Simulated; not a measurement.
Task: LaC2 (MoSi2 or CaC2 type, I4/mmm) is relaxed with PBE in a plane-wave PAW code. What lattice parameters of the conventional cell result?

Result: a = 3.951 Å, c = 6.576 Å.

Task: Give the free coordinates with the occupied sites.

Result: In one choice of origin and axes:

| atom | site | symmetry | x | y | z |
|---|---|---|---|---|---|
| La | 2a | 4/mmm | 0.0000 | 0.0000 | 0.0000 |
| C | 4e | 4mm | 0.0000 | 0.0000 | 0.4016 |

Task: Is it a metal or does it have a gap at this level?

Result: No gap at this level.

The first step of the workflow began from a Materials Project structure, measured or hypothetical; the Crystallography Open Database files this formula in space group No. 139, but the cells were not matched. Whether it is the stable phase at ambient conditions was not checked. The cell was relaxed with PBE under the symmetry of its start; its stability against distortions is not shown here. Spin–orbit coupling is left out wherever it is not named.

Potentials: the later of the program's two PAW sets.
